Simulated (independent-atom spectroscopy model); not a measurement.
# Angle-resolved photoemission from 3.8 nm NbN on Si

Calculated: angle-resolved photoelectron peak ratio of a uniform film on a substrate, with effective attenuation lengths from TPP-2M inelastic mean free paths (nominal band gaps) corrected for elastic scattering by the single-scattering albedo, Dirac-Hartree-Slater cross sections, magic-angle geometry in the dipole approximation. Angles are from the surface normal. Film NbN (8.47 g/cm³) on Si (2.33 g/cm³), photon energy 1486.7 eV, peaks Nb 3p3/2 (film) and Si 2s (substrate).

Attenuation lengths: 1.44 nm for the film peak in the film, 1.67 nm for the substrate peak in the film and 2.75 nm in the substrate.

The ratio is R = R∞·[1 − exp(−d/(L_f cos θ))]/exp(−d/(L_s cos θ)), with L_f and L_s the first two lengths and R∞ = 2.918 the ratio of the bulk signals, which holds the third.

| emission angle (°) | film/substrate ratio |
| --- | --- |
| 0 | 26.4 |
| 10 | 27.5 |
| 20 | 31.0 |
| 30 | 38.6 |
| 40 | 55.3 |
| 45 | 71.4 |
| 50 | 99.3 |
| 55 | 153 |
